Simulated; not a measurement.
Here is the system:

Fe3Co:
```yaml
crystal:
  lattice:
    - [4.02177, 0.00000, 0.00000]
    - [0.00000, 4.02177, 0.00000]
    - [0.00000, 0.00000, 2.83571]
  atoms:
    - { symbol: Fe, position: [0.50000, 0.50000, 0.00000] }
    - { symbol: Fe, position: [0.50000, 0.00000, 0.50000] }
    - { symbol: Fe, position: [0.00000, 0.50000, 0.50000] }
    - { symbol: Co, position: [0.00000, 0.00000, 0.00000] }
```
The run is spin-polarised.

This is the r²SCAN-relaxed structure.

Task: All from r²SCAN (plane waves, PAW), unless another level is named. Estimate the magnetic order.

Result: ferromagnetic.

Space group P4/mmm. The workflow started from a Materials Project entry (that database holds measured and hypothetical structures alike); the Crystallography Open Database copy checked does not list it. With Fe and Co taken as one species the cell has the higher symmetry Im-3m, so it may be an ordered model of a mixed-site phase. Whether it is the stable phase at ambient conditions was not checked. The cell was relaxed with r²SCAN under the symmetry of its start; its stability against distortions is not shown here. The final state is ferromagnetic, chosen from 3 collinear starts compared on coarse meshes (ties went to the first, and starts can fall back to one state), not a proven ground state. Other orbital occupations within this spin state were not tried. For itinerant 3d metals, meta-GGAs of the SCAN family and hybrids are commonly reported to give too large moments.

Potentials: the later of the program's two PAW sets.
